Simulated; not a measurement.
Task: Formation energy from PBE minus that from r²SCAN+D4 (eV/atom), each on its own relaxed cell (plane waves, PAW; no spin–orbit coupling, no Hubbard U), over 22 phases of the class «sulfides, selenides and tellurides»: what sign and size do you expect?

Result: Mean 0.10 eV/atom, median 0.10 eV/atom, mean absolute 0.10 eV/atom; eight in ten lie between 0.04 and 0.14 eV/atom, and 100 % are above zero.

Some cases that may be named, with their rank among the 22 from the lowest: Te2Mo, P6_3/mmc (Mo on 2c, Te on 4f) 0.04 eV/atom (rank 3); Bi2Se3, R-3m (Bi on 6c, Se on 3a, Se on 6c) 0.05 eV/atom (rank 4); TePb, rock salt 0.09 eV/atom (rank 10); SnSe2, CdI2 type 0.10 eV/atom (rank 11); PbS, rock salt 0.13 eV/atom (rank 18); TiTe2, CdI2 type 0.14 eV/atom (rank 19).

The phases are those computed here (of each formula those with measured values and the lowest at some level), not a balanced benchmark, and neither functional is the truth. Pairs that end in unlike spin orders or unlike minima (c/a over 6 % apart, 30 % for weakly bound crystals), magnets with 4f shells, solids of gases and phases set aside for tests are left out.

20 are weakly bound layers, chains or molecules. 8 relaxed far from the usual cell at some level.

Relaxed far from the usual cell of the phase: SnSe2, CdI2 type with PBE. Weakly bound layers, chains or molecules computed without a dispersion correction, so cells and soft constants are ill determined: Te2Mo, P6_3/mmc (Mo on 2c, Te on 4f) with PBE; Bi2Se3, R-3m (Bi on 6c, Se on 3a, Se on 6c) with PBE; SnSe2, CdI2 type with PBE; TiTe2, CdI2 type with PBE. All cells were relaxed under the symmetry of their starts (and spin orders); stability against distortions was not tested throughout. Named crystals with no word on spin ran without spin polarisation. Spin–orbit coupling is left out wherever it is not named.

Potentials: the later of the program's two PAW sets.

The program is a plane-wave DFT code.

Formation energies count from the lowest solids of the elements computed at the same level, not from gases.
